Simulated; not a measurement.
KMgH3 (cubic perovskite, space group No. 221), PBEsol (plane waves, PAW): ε∞ = 3.70, cell volume 62.87 Å³. Infrared-active transverse modes:

```
ω_TO (cm⁻¹)  oscillator strength S_xx (e²/amu)
-----------  ---------------------------------
188.0                                 0.007913
584.4                                    2.127
1207.8                                  0.7929
```

Compute the static dielectric constant.

Each mode adds (4.921e7/V) S/ω²: 0.18, 4.87, 0.43. So ε0 = 9.17.

Space group Pm-3m (cubic perovskite). The first step of the workflow began from a Materials Project structure, measured or hypothetical; the Crystallography Open Database files this formula in space group No. 221, but the cells were not matched. Its standing as an ambient phase is unchecked. The cell was relaxed with PBEsol under the symmetry of its start; phonons on a q-mesh show no instability.

Potentials: the later of the program's two PAW sets.
